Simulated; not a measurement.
Cs (fcc (Cu type)), relaxed with LDA (plane waves, PAW): a = 7.294 Å, b = 7.294 Å, c = 7.294 Å, α = 90.00°, β = 90.00°, γ = 90.00°.

```
Property      Result
------------  ------
K_Hill (GPa)     2.4
G_Hill (GPa)     0.9
Θ_D (K)         45.0
```

### Question
The same phase is relaxed and computed with PBEsol in the same code. What are the cell and these values now?

### Answer
a = b = c = 7.5693 Å, α = β = γ = 90.00°.

K_Hill (GPa): 2.1
G_Hill (GPa): 0.8
Θ_D (K): 42.7

Not the usual ambient phase: Cs, fcc (Cu type). All cells were relaxed under the symmetry of their starts (and spin orders); stability against distortions was not tested throughout. Scalar-relativistic: spin–orbit coupling is off unless named, which matters more the heavier the elements.

Potentials: the earlier of the program's two PAW sets. The files were generated under PBE; for other functionals the program regenerates the frozen cores, and for LDA and PBEsol the local potential too.

The program is a plane-wave DFT code.
